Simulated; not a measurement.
## CmPd3 (AuCu3-type structure)

Computed with an electronic-structure code (plane waves, PAW, 420 eV cutoff): PBE+U (U_eff = 2 eV on Cm 5f) with spin–orbit coupling, two-component spinors, 8×8×8 k-mesh, Gaussian smearing of 0.05 eV; PAW files: the program's generated set soft_2.

```xyz
4
Lattice="4.1689 0.0000 0.0000 0.0000 4.1689 0.0000 0.0000 0.0000 4.1689" Properties=species:S:1:pos:R:3 pbc="T T T"
Cm    0.0000    0.0000    0.0000
Pd    0.0000    2.0845    2.0845
Pd    2.0845    2.0845    0.0000
Pd    2.0845    0.0000    2.0845
```

The start was a prototype's sites filled with these elements; the Crystallography Open Database holds the compound in this structure.

Magnetic state: ferromagnetic, site spin moments Cm 5.89 μB, along [001] (Cartesian), which lowers the symmetry.

The run above is the reference. The same cell was run again with other input settings; several of them aren't fit for production, so the rows show the settings' effect and aren't properties of the material.

```tsv
keys changed	outcome	ΔE (meV/atom)	P (GPa)	gap on the mesh (eV)	cell moment (μB)	largest force component (eV/Å)	SCF iterations	rough core-seconds	new warnings
none (reference)	converged	0.0	0.0	metal	6.68	0.000	–	–	–
scf.initial_density.chi_scale: 0.1	converged	0.0	0.0	metal	6.68	0.000	14	290	–
```

ΔE is the energy with the smearing extrapolated to zero. It is left out where the change alters the Hamiltonian or the spin treatment. The varied runs start from atomic densities (corrected by the program's trained start where that serves), with the default search for lower states unless a row changes it, while the reference went on from a saved state, so a magnet may end in another state whatever the setting.

Problem. What happens with these changes: scf.n_extra_bands: 2; scf.algorithm: "density_mixing"; basis.ecutwfc: 420 → "800 eV"?

Solution. outcome converged, ΔE (meV/atom) -3.3, P (GPa) 0.0, gap on the mesh (eV) metal, cell moment (μB) 6.68, largest force component (eV/Å) 0.000, SCF iterations 15, rough core-seconds 500.

1 further run (cut off, refused for memory, with changed atoms or starts, or in doubt) is left out.

Of the reference: With a Hubbard U or exact exchange the result depends on the state in which the open shell ends, and a lower one can't be excluded. Site moments are of spin, integrated over Gaussian weights of 0.5 Å, which gives about a tenth less on f atoms than spheres do. Only parallel moments were tried, so the real magnetic order may be another.

Hardware used for the timed run behind this: 4 threads of Arm Neoverse V2. The host was shared, and the program was a development build.
